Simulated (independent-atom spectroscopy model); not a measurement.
## X-ray reflectivity of Sn / VO₂ / Si

Calculated: specular X-ray reflectivity by Parratt recursion with Névot-Croce roughness and Henke factors; no beam divergence or background; θ is the grazing angle of incidence, not 2θ. Photon energy 8047.8 eV; layers from the top.

| layer | density (g/cm³) | thickness (nm) | roughness of its top (nm) |
| --- | --- | --- | --- |
| Sn | 6.62 | 23.3 | 0.55 |
| VO₂ | 4.23 | 26.6 | 0.25 |
| Si | 2.33 | substrate | 0.41 |

```
θ (°)  log₁₀ R
 0.07    -0.02
 0.09    -0.03
 0.11    -0.03
 0.13    -0.04
 0.15    -0.05
 0.17    -0.06
 0.19    -0.06
 0.21    -0.07
 0.23    -0.09
 0.25    -0.10
 0.27    -0.12
 0.29    -0.15
 0.31    -0.20
 0.33    -0.28
 0.35    -0.44
 0.37    -0.73
 0.39    -1.01
 0.41    -1.23
 0.43    -1.11
 0.45    -1.17
 0.47    -1.49
 0.49    -1.69
 0.51    -1.76
 0.53    -2.01
 0.55    -1.95
 0.57    -1.74
 0.59    -1.79
 0.61    -2.09
 0.63    -2.30
 0.65    -2.29
 0.67    -2.49
 0.69    -2.74
 0.71    -2.43
 0.73    -2.24
 0.75    -2.34
 0.77    -2.62
 0.79    -2.76
 0.81    -2.73
 0.83    -2.95
 0.85    -3.36
 0.87    -3.00
 0.89    -2.72
 0.91    -2.74
 0.93    -2.98
 0.95    -3.13
 0.97    -3.07
 0.99    -3.21
 1.01    -3.73
 1.03    -3.73
 1.05    -3.23
```

The reflectivity stays below one half from 0.35° on. Away from its ends the grid shows 7 minima deeper than 0.02 in log₁₀ R, and log₁₀ R is -3.2 at 1.05°.
